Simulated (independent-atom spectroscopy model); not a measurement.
Simulated: angle-resolved photoelectron peak ratio of a uniform film on a substrate, with effective attenuation lengths from TPP-2M inelastic mean free paths (nominal band gaps) corrected for elastic scattering by the single-scattering albedo, Dirac-Hartree-Slater cross sections, magic-angle geometry in the dipole approximation. Angles are from the surface normal. Film C (2.11 g/cm³) on Si (2.33 g/cm³), photon energy 1486.7 eV, peaks C 1s (film) and Si 2s (substrate).

Attenuation lengths: 2.89 nm for the film peak in the film, 3.16 nm for the substrate peak in the film and 2.75 nm in the substrate.

Problem. The model is R = R∞·[1 − exp(−d/(L_f cos θ))]/exp(−d/(L_s cos θ)), with L_f and L_s the lengths of the film and substrate peaks in the film, and R∞ = 2.305 the ratio of the two bulk signals. How thick is the film?

```
emission angle (°)  film/substrate ratio
                 0                  9.62
                10                  9.92
                20                  10.9
                30                  13.0
                40                  17.1
                45                  20.8
                50                  26.7
                55                  36.8
```

Solution. d = 5.1 nm. At normal emission 1 − exp(−d/L_f) = 0.829 and exp(−d/L_s) = 0.199, which gives R ≈ 9.62.
